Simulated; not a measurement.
LuB2Ru3: vacancy hop by nudged elastic band

Run with:

```bash
dft run input.yaml --threads 4 --pin off --max-ram 8192MiB --backend cpu --events-out ev --progress --plain --runs-dir out
```

Input:

```yaml
crystal:
  lattice:
    - [2.70035, 4.677142, 0.0]
    - [-2.70035, 4.677142, 0.0]
    - [0.0, 0.0, 5.989524]
  atoms:
    - { symbol: Ru, position: [0.49889404, 0.50179074, 0.24613341] }
    - { symbol: Ru, position: [0.50262557, -0.00982969, 0.24406392] }
    - { symbol: Ru, position: [-0.00338181, 0.50477808, 0.25148745] }
    - { symbol: Lu, position: [-0.0043163, 0.00139889, -0.00182195] }
    - { symbol: B, position: [0.33309081, 0.33572371, 0.00160562] }
    - { symbol: B, position: [0.67635362, 0.6655849, -0.00177824] }
    - { symbol: Ru, position: [0.5002886, 0.5072006, 0.75364543] }
    - { symbol: Ru, position: [0.49556106, 0.00304929, 0.74313275] }
    - { symbol: Ru, position: [-0.00915584, 0.50236524, 0.74701916] }
    - { symbol: Lu, position: [-0.00453714, 0.00227796, 0.5073758] }
    - { symbol: B, position: [0.66641456, 0.66740851, 0.49522022] }
kpoints:
  mp_grid: { grid: [3, 3, 3] }
magnetization:
  spin_polarized: false
scf:
  occupations: { method: fermi_dirac, width: 0.1 }
hamiltonian:
  pseudopotentials: { kind: paw }
  xc: pbe
basis:
  ecutwfc: 420
neb:
  images: 3
  relax_end_points: true
  climbing: true
  f_tol: 0.05
  max_iterations: 40
  order_check: false
  final_atoms:
    - { symbol: Ru, position: [0.49889404, 0.50179074, 0.24613341] }
    - { symbol: Ru, position: [0.50262557, -0.00982969, 0.24406392] }
    - { symbol: Ru, position: [-0.00338181, 0.50477808, 0.25148745] }
    - { symbol: Lu, position: [-0.0043163, 0.00139889, -0.00182195] }
    - { symbol: B, position: [0.33236664, 0.33569372, 0.49610298] }
    - { symbol: B, position: [0.67635362, 0.6655849, -0.00177824] }
    - { symbol: Ru, position: [0.5002886, 0.5072006, 0.75364543] }
    - { symbol: Ru, position: [0.49556106, 0.00304929, 0.74313275] }
    - { symbol: Ru, position: [-0.00915584, 0.50236524, 0.74701916] }
    - { symbol: Lu, position: [-0.00453714, 0.00227796, 0.5073758] }
    - { symbol: B, position: [0.66641456, 0.66740851, 0.49522022] }
```

Origin of the cell: a database entry, scaled a little.

The cell is 1×1×2 cells of LuB2Ru3 with one B taken out; atom 5 (B) hops into the empty site, 2.96 Å away before the end points are relaxed. All atoms were shaken by about 0.02 Å first.

Output (shortened):

```
SCF iter   1: F=—  HF=-65207.982944 eV  Δρ=6.33e-3  dr2=3.08e-2  defer=14
SCF iter   2: F=—  HF=-65207.965132 eV  Δρ=3.38e-3  dr2=1.18e-2  defer=20
SCF iter   3: F=—  HF=-65207.963857 eV  Δρ=6.57e-4  dr2=1.09e-3  defer=20
[… 3 lines left out …]
SCF iter   7: F=—  HF=-65207.963925 eV  Δρ=2.68e-5  dr2=2.20e-6  defer=20
SCF iter   8: F=—  HF=-65207.963925 eV  Δρ=1.27e-5  dr2=2.14e-7  defer=20
SCF iter   9: F=-65207.963924 eV  HF=-65207.963925 eV  Δρ=6.68e-6  dr2=6.40e-8
NEB iter   1: max|band force component| = 1.842e1 eV/Å  barrier→ = 11.2552 eV  barrier← = 11.2555 eV  Δτ_max = 0.1498 Å  (61 SCF iters)
NEB iter   2: max|band force component| = 4.532e0 eV/Å  barrier→ = 6.3685 eV  barrier← = 6.3688 eV  Δτ_max = 0.1658 Å  (31 SCF iters)
NEB iter   3: max|band force component| = 2.995e0 eV/Å  barrier→ = 6.3806 eV  barrier← = 6.3809 eV  Δτ_max = 0.1341 Å  (34 SCF iters)
NEB iter   4: max|band force component| = 3.691e-1 eV/Å  barrier→ = 5.9571 eV  barrier← = 5.9574 eV  CI = image 2  Δτ_max = 0.0120 Å  (35 SCF iters)
NEB iter   5: max|band force component| = 1.080e-1 eV/Å  barrier→ = 5.9527 eV  barrier← = 5.9530 eV  CI = image 2  Δτ_max = 0.0053 Å  (24 SCF iters)
NEB iter   6: max|band force component| = 3.428e-2 eV/Å  barrier→ = 5.9523 eV  barrier← = 5.9526 eV  CI = image 2  Δτ_max = 0.0000 Å  (21 SCF iters)
--- NEB band (5 images, 6 band iterations, 206 SCF iterations, 91 more in tests of the images' electronic states and relaxations of end points) ---
  forward barrier  = 5.952293 eV
  backward barrier = 5.952612 eV
  lagrangian_above_aufbau_ev (what the smearing adds, to first order; not taken off the barriers): saddle image -0.174962 eV, end points -0.170969 and -0.169726 eV
  climbing image's point = of an order that was not read
  energies are F+E_penalty+E_count in eV, relative to image 0
  image     s (Å)  Δ vs image 0  max|band force component| (eV/Å)
      0    0.0000      0.000000                                 —
      1    0.7640      2.617367                          1.273e-2
  *   2    1.5280      5.952293                          3.428e-2
      3    2.2924      2.614613                          1.519e-2
      4    3.0569     -0.000320                                 —
```

The converged band:

```
image  path over all atoms (Å)  ΔF (eV)   B x     y  z (Å)
    0                     0.00    0.000  0.00  3.12  -0.01
    1                     0.76    2.617  0.00  3.12   0.71
    2                     1.53    5.952  0.00  3.12   1.49
    3                     2.29    2.615  0.00  3.13   2.27
    4                     3.06    0.000  0.01  3.14   2.98
```

Relaxed start, forces in eV/Å:

```xyz
11
Lattice="2.700 4.677 0.000 -2.700 4.677 0.000 0.000 0.000 5.990" Properties=species:S:1:pos:R:3:forces:R:3 pbc="T T T" image=0
Ru   -0.010    4.656    1.498   -0.001    0.003    0.000
Ru    1.324    2.346    1.497   -0.005    0.001    0.001
Ru   -1.337    2.351    1.491    0.001   -0.003    0.001
Lu   -0.013   -0.002   -0.008   -0.002   -0.001    0.000
B     0.000    3.122   -0.008    0.001    0.000    0.000
B    -0.008    6.235   -0.008    0.000   -0.001    0.000
Ru   -0.010    4.657    4.477   -0.001   -0.001   -0.001
Ru    1.324    2.346    4.477    0.002   -0.001    0.000
Ru   -1.337    2.350    4.483    0.001    0.004    0.000
Lu   -0.014   -0.003    2.987    0.001   -0.001    0.000
B     0.001    6.241    2.987    0.003    0.000   -0.001
```

Highest image (2), forces in eV/Å:

```xyz
11
Lattice="2.700 4.677 0.000 -2.700 4.677 0.000 0.000 0.000 5.990" Properties=species:S:1:pos:R:3:forces:R:3 pbc="T T T" image=2
Ru   -0.013    4.859    1.482    0.024   -0.009   -0.007
Ru    1.496    2.241    1.489    0.009    0.034    0.001
Ru   -1.511    2.247    1.494    0.003    0.013    0.006
Lu   -0.014   -0.006   -0.019    0.001    0.001    0.004
B    -0.004    3.121    1.488   -0.026   -0.028    0.000
B     0.002    6.248   -0.191   -0.006   -0.005    0.002
Ru   -0.011    4.596    4.487    0.005   -0.007    0.001
Ru    1.266    2.377    4.483   -0.002    0.008    0.000
Ru   -1.274    2.385    4.480    0.001    0.002   -0.001
Lu   -0.014   -0.007    2.995    0.001    0.001   -0.004
B    -0.004    6.237    3.168   -0.009   -0.012   -0.002
```

Relaxed end, forces in eV/Å:

```xyz
11
Lattice="2.700 4.677 0.000 -2.700 4.677 0.000 0.000 0.000 5.990" Properties=species:S:1:pos:R:3:forces:R:3 pbc="T T T" image=4
Ru   -0.015    4.661    1.468   -0.003    0.000   -0.003
Ru    1.320    2.338    1.480   -0.004   -0.002    0.001
Ru   -1.330    2.349    1.496    0.000   -0.003    0.000
Lu   -0.023   -0.018   -0.011   -0.002   -0.003    0.000
B     0.012    3.143    2.984    0.003    0.005    0.001
B     0.015    6.266   -0.011    0.001    0.005   -0.001
Ru   -0.016    4.661    4.501    0.000    0.000    0.001
Ru    1.320    2.338    4.488   -0.003   -0.002    0.003
Ru   -1.330    2.349    4.472    0.003   -0.002   -0.001
Lu   -0.027   -0.021    2.984    0.002   -0.002    0.001
B    -0.010    6.231    2.984    0.002    0.003   -0.001
```

Barrier of this path: 5.95 eV forwards, 5.95 eV backwards, after 6 band iterations.

Caveats: no moments, though an odd count or open d shells may carry them; no spin-orbit coupling, though heavy elements are present; the k mesh is coarse if the cell is a metal; a small cell with a neutral vacancy and no spin, whose shape can make like sites unlike; the cell is held at a rescaled volume, and strain moves barriers; the hop was drawn among near neighbours and need not be the easiest path; few images and a loose tolerance, and neither the top nor the ends were tested for their order.

Time: 3.2 min on 4 threads of Intel(R) Xeon(R) Platinum 8488C (Sapphire Rapids) (shared host), peak memory 1.3 GiB, from the program's own first density.
